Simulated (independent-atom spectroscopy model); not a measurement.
**X-ray reflectivity of Ru / SrTiO₃**

Simulated: specular X-ray reflectivity by Parratt recursion with Névot-Croce roughness and Henke factors; no beam divergence or background; θ is the grazing angle of incidence, not 2θ. Photon energy 8047.8 eV; layers from the top.

| layer | density (g/cm³) | thickness (nm) | roughness of its top (nm) |
| --- | --- | --- | --- |
| Ru | 11.64 | 2.51 | 0.84 |
| SrTiO₃ | 5.12 | substrate | 0.2 |

(θ (°), log₁₀ R): (0.100, -0.02), (0.150, -0.03), (0.200, -0.04), (0.250, -0.06), (0.300, -0.11), (0.350, -0.51), (0.400, -0.75), (0.450, -0.94), (0.500, -1.09), (0.550, -1.24), (0.600, -1.37), (0.650, -1.50), (0.700, -1.63), (0.750, -1.75), (0.800, -1.88), (0.850, -2.00), (0.900, -2.13), (0.950, -2.26), (1.000, -2.39), (1.050, -2.52), (1.100, -2.66), (1.150, -2.80), (1.200, -2.95), (1.250, -3.10), (1.300, -3.25), (1.350, -3.40), (1.400, -3.56), (1.450, -3.72), (1.500, -3.87), (1.550, -4.01), (1.600, -4.13), (1.650, -4.23), (1.700, -4.31), (1.750, -4.36), (1.800, -4.40), (1.850, -4.43), (1.900, -4.45), (1.950, -4.47), (2.000, -4.49), (2.050, -4.51)

The reflectivity stays below one half from 0.35° on. Away from its ends the grid shows no minima deeper than 0.02 in log₁₀ R, and log₁₀ R is -4.5 at 2.05°.
